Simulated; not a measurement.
Si in space group Fd-3m (No. 227; Si on 8a, Si on 32e, Si on 96g) at seven volumes, the unnamed program at the PBEsol level (PAW), shape and atoms relaxed at each. One row is withheld.

```csv
V (Å³/atom),P (GPa),gap on the k-mesh (eV)
20.928,7.54,0.23
21.618,?,?
22.308,2.13,0.38
22.998,0.00,0.44
23.688,-1.82,0.48
24.378,-3.38,0.49
25.067,-4.69,0.50
```

Fit the shown pressures and predict the withheld one.

Third-order Birch–Murnaghan: P = (3/2)B₀(x^(7/2) − x^(5/2))[1 + (3/4)(B′ − 4)(x − 1)] with x = (V₀/V)^(2/3). Least squares on the six rows gives V₀ = 22.998 Å³/atom, B₀ = 65.43 GPa, B′ = 4.25. At V = 21.618, x = 1.0421 and P = 4.62 GPa. The run itself gave 4.62 GPa.

Do the same for the gap.

A parabola in y = ln(V/V₀) gives E_g = 0.44 + (1.4)y + (-8)y² eV; at y = -0.0619 that is 0.32 eV. The run gave 0.31 eV.

The workflow started from a Materials Project entry (that database holds measured and hypothetical structures alike). Its sites differ from those of the usual phase in this space group: another stacking or structure type. The PBEsol relaxation kept the symmetry of its start; its stability against distortions is not shown here.

Potentials: the later of the program's two PAW sets.
